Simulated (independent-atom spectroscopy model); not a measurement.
## FeSO₄F: electron backscattering and penetration

Material: FeSO₄F, density 3.277 g/cm³ (from a DFT-relaxed cell). Monte Carlo simulation with 6000 electron tracks, free-atom Dirac elastic cross sections and the Joy-Luo stopping power; no straggling, secondaries or channelling.

Beam tilt 45° from the normal.

| beam (keV) | backscatter coefficient | mean exit energy / beam energy | depth holding 99 % of tracks (nm) | median deposition depth (nm) | radius holding 90 % of exits (nm) |
| --- | --- | --- | --- | --- | --- |
| 10 | 0.28 | 0.67 | 760 | 230 | 520 |
| 20 | 0.28 | 0.67 | 2500 | 770 | 1700 |
| 50 | 0.28 | 0.67 | 12000 | 3800 | 8500 |

Run: 2.0 s of CPU time on 1 thread of Intel(R) Xeon(R) Processor @ 2.60GHz (shared host), peak memory 0.87 GiB.
